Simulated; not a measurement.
The relaxed structure here is a generated cell of CdSe: the first start was made by placing the elements on the sites of a structure type, and the end was not matched to a known phase here, so it may be hypothetical. Known forms of CdSe include space group No. 186, 216.

A relaxed structure of CdSe. Space group P4₂/mmc (No. 131). Method: r2SCAN (plane waves to 500 eV, PAW, scalar-relativistic).

Space group P4₂/mmc (No. 131); a = b = 4.0209 Å, c = 7.3412 Å, α = β = γ = 90.00°

```
atom  site  symmetry       x       y       z
----  ----  --------  ------  ------  ------
Cd      2c      mmm.  0.0000  0.5000  0.0000
Se      2e      -4m2  0.0000  0.0000  0.2500
```

```yaml
volume_per_atom: 29.67 Å³
band_gap: no gap (metallic)
Density of states at the Fermi level: about 0.061 states/eV/atom (0.05 eV Fermi–Dirac broadening, 12×12×7 k-mesh)
shortest_distances: Cd–Se 2.72 Å
k-mesh: 12×12×7
```

Band energies at high-symmetry points (eV from the Fermi level; labels of this space group; no spin-orbit coupling), from −5 eV up to 5.0 eV:

| point | energies |
|---|---|
| Γ | -2.13 -2.13 -1.58 -0.64 -0.53 -0.53 3.38 3.66 |
| X | -4.80 -3.42 -1.66 -0.68 -0.40 0.03 1.98 4.08 |
| M | -4.34 -4.34 -4.23 -3.13 -3.13 0.13 0.65 2.24 2.24 2.93 |
| Z | -4.30 -4.30 -1.77 -1.77 -1.07 -1.07 1.59 1.59 4.94 4.94 |
| R | -4.94 -4.09 -3.27 -3.12 -1.59 -0.53 2.07 2.08 3.36 4.87 |
| A | -4.29 -4.29 -3.29 -3.29 -2.33 -2.33 1.43 1.43 3.08 3.08 |

No spin polarisation in the result.

The run could not lose the symmetry of its start, so the end can be a saddle point.

All atoms sit on sites fixed by symmetry, so only the cell could relax.
